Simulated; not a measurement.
**La4MgTi3O12, one structure, two calculations**

Cell: a computed structure from the Materials Project (it need not be an observed phase).

```
La Mg Ti O
1.0
     2.82803    1.63276    9.21391
    -2.82803    1.63276    9.21391
     0.00000   -3.26552    9.21391
La Mg Ti O
4 1 3 12
Direct
  0.86618 0.86618 0.86618
  0.13382 0.13382 0.13382
  0.72096 0.72096 0.72096
  0.27904 0.27904 0.27904
  0.50000 0.50000 0.50000
  0.00000 0.00000 0.00000
  0.59278 0.59278 0.59278
  0.40722 0.40722 0.40722
  0.87235 0.30075 0.45895
  0.30075 0.45895 0.87235
  0.45895 0.87235 0.30075
  0.12765 0.69925 0.54105
  0.69925 0.54105 0.12765
  0.54105 0.12765 0.69925
  0.70670 0.13656 0.27782
  0.72218 0.29330 0.86344
  0.86344 0.72218 0.29330
  0.29330 0.86344 0.72218
  0.27782 0.70670 0.13656
  0.13656 0.27782 0.70670
```

Atom numbers follow the list; atoms alike are taken as one site, whose name carries the number of the first.

First run. Method: Kohn–Sham DFT, PBE, plane waves and PAW, scalar-relativistic, 420 eV cutoff, Γ-centred 7×7×7 k-points, Fermi–Dirac smearing 0.05 eV.

| site | atom | V_zz (10²¹ V/m²) | η |
| --- | --- | --- | --- |
| La1 | 1 | 14.04 | 0.00 |
| La3 | 3 | 7.41 | 0.00 |
| Mg | 5 | -0.075 | 0.00 |
| Ti6 | 6 | 1.21 | 0.00 |
| Ti7 | 7 | 1.63 | 0.00 |
| O9 | 9 | 1.78 | 0.56 |
| O15 | 15 | -0.90 | 0.56 |

Second run. The same atoms and settings, except that the functional is r2SCAN and the cutoff is 500 eV.

(1) Given the first result, estimate the second.

## Answers

(1) 

| site | atom | V_zz | η | change of V_zz |
| --- | --- | --- | --- | --- |
| La1 | 1 | 14.15 | 0.00 | +0.11 |
| La3 | 3 | 7.54 | 0.00 | +0.13 |
| Mg | 5 | 0.020 | 0.00 | +0.10 |
| Ti6 | 6 | 1.02 | 0.00 | -0.19 |
| Ti7 | 7 | 1.58 | 0.00 | -0.05 |
| O9 | 9 | 1.81 | 0.51 | +0.03 |
| O15 | 15 | -0.92 | 0.65 | -0.02 |

The largest change of V_zz is on Ti6, from 1.21 to 1.02. In per cent, |V_zz| changes by +1 to +2 on La (all sites that start above 2).

With no gap above 0.1 eV, as in a metal, the gradients can converge slowly in k. Without spin–orbit coupling (the program notes it for La) the gradients can shift by some per cent, and by up to a factor of two, as the program warns. Semilocal functionals can leave a metal where correlation in the d or f shell opens a gap in the real compound, and that would change the values at and beside Ti.
For the second run: The largest force is 0.3 eV/Å, so the atoms aren't at the calculated equilibrium and relaxing them would move these values.

Timing: of two timed runs behind this (inputs of 20 atoms), the shorter took 76 s of wall time and the longer 3.2 min, on 2 threads of Intel Xeon Platinum 8259CL (Skylake/Cascade Lake). Launch command: `dft run input.yaml --threads 2 --pin off --max-ram 5120MiB --backend cpu --events-out ev --progress --plain --runs-dir out`. The hosts were shared, and the program was a development build.
